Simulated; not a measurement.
SrP₂: reading a single point

```
Sr P
1.0
     0.00000    3.07007    3.07007
     3.07007    0.00000    3.07007
     3.07007    3.07007    0.00000
Sr P
1 2
Direct
  0.00000 0.00000 0.00000
  0.25000 0.25000 0.25000
  0.75000 0.75000 0.75000
```

Method: PBE, no spin polarisation; PAW, plane waves to 420 eV, 10×10×10 Γ-centred mesh, fermi-dirac occupations (width 0.1 eV), atoms fixed.

(1) What does the stress say?

(2) Is there a gap?

(3) Are the atoms at rest?

(4) How is the charge shared?

(5) Describe some of the short contacts.

Origin: a known structure type with other elements, at an estimated volume, so it need not be a known compound. Caveats: atoms or cell far from equilibrium.

Results:

(1) The pressure is 25.7 GPa (compression positive), so with the atoms held at these fractions the cell would first expand.

(2) It is a metal, with about 1.5 states/eV a cell as the mean within 0.25 eV of the Fermi level, mostly P p (85 %).

(3) The forces vanish by the symmetry of the sites.

(4) Bader charges in e: Sr +1.12, P -0.56. In the mean Sr gives up most and P takes most.

(5) Sr–P at 2.66 Å: least valence density 0.29 e/Å³ and ELF 0.19 there. P–P at 3.07 Å: least valence density 0.22 e/Å³ and ELF 0.48 there. These are pseudo-fields; inside the PAW spheres they differ from the all-electron ones.

Run time: the run behind this (3 atoms in its input) needed 45 s of wall time on one thread (processor not recorded). The program was a development build.
